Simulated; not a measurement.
NiBi3 (Cu3Au type), relaxed with PBE (plane waves, PAW): a = b = c = 4.7324 Å, α = β = γ = 90.00°.

* **ΔH_f (eV/atom)**: 0.43
* **B₀ by P(V) fit (GPa)**: 60.1

**Question.** The same phase is relaxed and computed with PBEsol in the same code. What are the cell and these values now?

**Answer.** a = b = c = 4.6492 Å, α = β = γ = 90.00°.

ΔH_f (eV/atom): 0.43
B₀ by P(V) fit (GPa): 69.5

Constructed cells (a structure type filled with these elements, in neither database checked): NiBi3, Cu3Au type. Began spin-polarised and lost the moments: NiBi3, Cu3Au type with PBE; NiBi3, Cu3Au type with PBEsol. Unstable at this level: NiBi3, Cu3Au type with PBEsol. All cells were relaxed under the symmetry of their starts (and spin orders); stability against distortions was not tested throughout. Spin–orbit coupling is left out wherever it is not named.

Potentials: the earlier of the program's two PAW sets. The files were generated under PBE; for other functionals the program regenerates the frozen cores, and for LDA and PBEsol the local potential too.

The program is a plane-wave DFT code.

Formation energies count from the lowest solids of the elements computed at the same level, not from gases.
